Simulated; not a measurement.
Data:

NaCuSe:
```cif
data_Cu2Na2Se2
_chemical_formula_sum 'Na2 Cu2 Se2'
_space_group_name_H-M_alt 'P4/nmm :1'
_space_group_IT_number 129
_space_group_name_Hall 'P 4ab 2ab -1ab'
_cell_length_a 4.09939
_cell_length_b 4.09939
_cell_length_c 6.89753
_cell_angle_alpha 90.000
_cell_angle_beta 90.000
_cell_angle_gamma 90.000
loop_
_space_group_symop_operation_xyz
  'x, y, z'
  '-y+1/2, x+1/2, z'
  '-x, -y, z'
  'y+1/2, -x+1/2, z'
  'x+1/2, -y+1/2, -z'
  '-y, -x, -z'
  '-x+1/2, y+1/2, -z'
  'y, x, -z'
  '-x+1/2, -y+1/2, -z'
  'y, -x, -z'
  'x+1/2, y+1/2, -z'
  '-y, x, -z'
  '-x, y, z'
  'y+1/2, x+1/2, z'
  'x, -y, z'
  '-y+1/2, -x+1/2, z'
loop_
_atom_site_label
_atom_site_type_symbol
_atom_site_symmetry_multiplicity
_atom_site_Wyckoff_symbol
_atom_site_fract_x
_atom_site_fract_y
_atom_site_fract_z
_atom_site_occupancy
Na1 Na 2 c 0.50000 0.00000 0.16309 1
Cu1 Cu 2 b 0.50000 0.50000 0.50000 1
Se1 Se 2 c 0.00000 0.50000 0.27831 1
```

This is the PBE-relaxed structure.

### Question
All from PBE in a plane-wave PAW code, unless another level is named. Predict the bulk modulus (Birch–Murnaghan fit).

### Answer
39.4 GPa.

### Question
And the highest zone-centre frequency?

### Answer
174 cm⁻¹.

The first step of the workflow began from a Materials Project structure, measured or hypothetical; the Crystallography Open Database files this formula in space group No. 129, but the cells were not matched. Whether it is the stable phase at ambient conditions was not checked. Symmetry was held in the PBE relaxation; of distortions, only those at the zone centre were tested. No spin polarisation was allowed. As this level gives no gap, phonon frequencies hold no LO–TO term and depend on the k-mesh and smearing (Fermi–Dirac, 0.1 eV here).

Potentials: the later of the program's two PAW sets.
